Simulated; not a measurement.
**Mixing Eu and La in the structure of EuGePd**

All numbers are calculated (PBE, collinear spin where a start has a moment, no spin-orbit coupling; PAW set soft_2, 420 eV, k-mesh 4×4×4), not measured.

End member EuGePd, relaxed:

Space group P2_1/c (No. 14). a = 6.136 Å, b = 5.969 Å, c = 8.060 Å, α = 90.00°, β = 116.06°, γ = 90.00°
| atom | site | symmetry | x | y | z |
| --- | --- | --- | --- | --- | --- |
| Eu | 4e | 1 | 0.7976 | 0.3631 | 0.6234 |
| Ge | 4e | 1 | 0.2240 | 0.3601 | 0.0440 |
| Pd | 4e | 1 | 0.3965 | 0.3975 | 0.8116 |

The end members, relaxed in this structure: Eu: 22.10 Å³ an atom; La: 22.34 Å³ an atom. The 8 Eu sites of a small cell are then shared in one or more ways, and cell and atoms relax.

Q: Do the two mix?

A: 

```json
{"sites taken": "2 Eu, 6 La", "mixing energy (meV a mixed site)": "3.2", "volume (Å³ an atom)": "22.28", "volume over the mean of the ends (%)": "0.0", "moment (μB)": "13.7"}
```

Mixing costs or gains less than 20 meV a site, which is within the noise of k mesh and relaxation, so the sign isn't settled. Ideal mixing entropy is worth up to 18 meV a site at 300 K and 60 meV at 1000 K, so the crystal should mix when hot.

One relaxed mixed cell (La3EuGe4Pd4):

```
mixed
1.0
    -3.5899   -0.0083    7.4393
    -6.0663    5.9007   -0.0554
    -6.0671   -5.9014   -0.0424
La Eu Ge Pd
6 2 8 8
Direct
  0.1265 0.5311 0.6781
  0.1240 0.0345 0.1797
  0.3691 0.5732 0.2206
  0.3728 0.0715 0.7168
  0.8694 0.9675 0.8254
  0.6275 0.4268 0.7805
  0.8690 0.4707 0.3261
  0.6280 0.9223 0.2813
  0.5314 0.8205 0.9718
  0.5307 0.3220 0.4698
  0.9669 0.2781 0.9298
  0.9635 0.7820 0.4307
  0.4672 0.1778 0.0296
  0.4627 0.6799 0.5325
  0.0313 0.7187 0.0720
  0.0313 0.2207 0.5712
  0.3052 0.7421 0.8534
  0.3050 0.2450 0.3500
  0.1938 0.3990 0.0058
  0.1908 0.9001 0.5081
  0.6907 0.2587 0.1504
  0.6920 0.7565 0.6494
  0.8052 0.5993 0.9937
  0.8027 0.1020 0.4933
```

Caveats: 4f shell without a U, which puts 4f levels too near the Fermi level; open f or d shells may hold a state above the lowest; a small cell repeats its arrangement periodically, so this isn't a truly random crystal; the end members kept the symmetry of the structure while the mixed cells were free to distort, which can lower these; an end member made by putting another element on the site need not exist, and other phases weren't compared.

Wall-clock times, where recorded: PBE single point (2 runs, 24 atoms), 17 to 94 s each; PBE cell relaxation (3 runs, 12 to 24 atoms), 70 s to 10 min each. They ran on 8 threads of Intel Xeon 6975P-C (Granite Rapids). Launch command: `dft run input.yaml --threads 8 --pin off --max-ram 14336MiB --backend cpu --events-out ev --progress --plain --runs-dir out`. Each time covers all that its run computed. The hosts were shared with other jobs. The program was a development build.
